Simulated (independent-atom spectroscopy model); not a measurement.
# Sr₂PrGaCu₂O₇: X-ray fluorescence

Material: Sr₂PrGaCu₂O₇, density 5.963 g/cm³ (from a DFT-relaxed cell). Calculated with the Sherman equation for a thick sample under monochromatic light: primary fluorescence only, ideal detector. Only a fixed set of main lines is modelled (Kα, Kβ; from Sc Lℓ, Lη, Lα, Lβ1-4,6,15, Lγ1-3; from Gd Mα and Mβ, which are rough), and Siegbahn partners within 80 eV are merged at their weighted mean. Lines under 1 keV or 0.3 % are left out.

Conditions: 59.54 keV photons, incidence 60°, take-off 40° from the surface.

| energy (keV) | assignment | relative intensity | depth (μm) |
| --- | --- | --- | --- |
| 5.031 | Pr Lα1,2 | 0.56 | 4.3 |
| 5.489 | Pr Lβ1 | 0.37 | 5.4 |
| 8.041 | Cu Kα1,2 | 0.84 | 7.6 |
| 9.243 | Ga Kα1,2 | 0.61 | 7.4 |
| 14.142 | Sr Kα1,2 | 8.8 | 18 |
| 15.832 | Sr Kβ1,3 | 1.9 | 24 |
| 35.550 | Pr Kα2 | 53.3 | 100 |
| 36.026 | Pr Kα1 | 100.0 | 100 |
| 40.653 | Pr Kβ3 | 12.9 | 130 |
| 40.748 | Pr Kβ1 | 25.0 | 130 |
| 41.767 | Pr Kβ2 | 8.7 | 140 |

The depth is the 1/e sampling depth of each line in this geometry.

No peak is listed for O: its lines are not excited, lie outside the range or fall under the cut.
